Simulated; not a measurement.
Consider the following.

GeO2:
Space group P4₂/mnm (No. 136); a = b = 4.4880 Å, c = 2.9055 Å, α = β = γ = 90.00°

```
atom  site  symmetry       x       y       z
----  ----  --------  ------  ------  ------
Ge      2a      m.mm  0.0000  0.0000  0.0000
O       4f      m.2m  0.3071  0.3071  0.0000
```

This is the PBE-relaxed structure.

Q: All from PBE in a plane-wave PAW code, unless another level is named. Predict the formation energy from the elements (no fitted shifts).

A: -1.56 eV/atom.

Q: Predict the band gap.

A: 1.22 eV (direct).

Q: Give the valence-band maximum.

A: at Γ.

Space group P4_2/mnm (rutile). Symmetry was held in the PBE relaxation. The references are the lowest solids computed at this level, not always the standard phases (solids in place of the gases). Scalar-relativistic: spin–orbit coupling is off unless named, which matters more the heavier the elements.

Potentials: the earlier of the program's two PAW sets.
